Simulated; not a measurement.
A starting guess for Y:

```yaml
crystal:
  lattice:
    - [3.65000, 0.00000, 0.00000]
    - [-1.82500, 3.16099, 0.00000]
    - [0.00000, 0.00000, 5.73415]
  atoms:
    - { symbol: Y, position: [0.33333, 0.66667, 0.75000] }
    - { symbol: Y, position: [0.66667, 0.33333, 0.25000] }
```

### Question
What pressure does PBE (plane waves, PAW) find here?

### Answer
-0.3 GPa.

### Question
Cell and atoms are relaxed under the start's symmetry. What changes?

### Answer
The volume shrinks by 0.8 % and the energy changes by -1 meV/atom; space group P6_3/mmc. Structure at the end of this first relaxation, on a coarse k-mesh:
```yaml
crystal:
  lattice:
    - [3.65951, 0.00000, 0.00000]
    - [-1.82976, 3.16923, 0.00000]
    - [0.00000, 0.00000, 5.66042]
  atoms:
    - { symbol: Y, position: [0.33333, 0.66667, 0.75000] }
    - { symbol: Y, position: [0.66667, 0.33333, 0.25000] }
```

Symmetry was held in the PBE relaxation. The run is not spin-polarised.

Potentials: the later of the program's two PAW sets.
